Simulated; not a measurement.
NbIr:
```
NbIr
1.0
    2.82303     0.00000     0.00000
    0.00000     2.82303     0.00000
    0.00000     0.00000     3.83720
Nb Ir
1 1
Direct
  0.50000   0.50000   0.50000
  0.00000   0.00000   0.00000
```

Relaxed with LDA. Special points in fractions of this cell's reciprocal vectors: Γ (0.000, 0.000, 0.000); X (0.000, 0.500, 0.000); M (0.500, 0.500, 0.000); Z (0.000, 0.000, 0.500); R (0.000, 0.500, 0.500); A (0.500, 0.500, 0.500).

Q: List the band energies nearest the Fermi level at these points for LDA (plane waves, PAW).

A: In eV from the Fermi level; about four levels below and three above (degenerate sets whole), none deeper than 8.9 eV; points with the same levels are listed once.

| k | below | above |
|---|---|---|
| Γ | -2.33 -2.33 -1.03 -0.23 | 1.53 3.95 4.59 |
| X | -1.92 -1.81 -1.66 -1.03 | 1.16 2.74 2.91 |
| M | -6.23 -6.13 -5.50 -5.50 | 1.50 2.16 3.05 3.05 |
| Z | -2.61 -2.05 -1.34 -1.34 | 0.01 0.91 1.83 1.83 |
| R | -2.72 -2.70 -2.43 -0.52 | 0.59 1.41 1.74 |
| A | -3.52 -3.52 -2.20 -2.20 -1.36 | 1.51 2.52 6.22 |

Space group P4/mmm (L1₀ or tetragonal B2). The workflow started from a Materials Project entry (that database holds measured and hypothetical structures alike); the Crystallography Open Database files this formula in space group No. 123, but the cells were not matched. Whether it is the stable phase at ambient conditions was not checked. The cell was relaxed with LDA under the symmetry of its start; of distortions, only those at the zone centre were tested. The run is not spin-polarised. Spin–orbit coupling is left out wherever it is not named.

Potentials: the later of the program's two PAW sets.
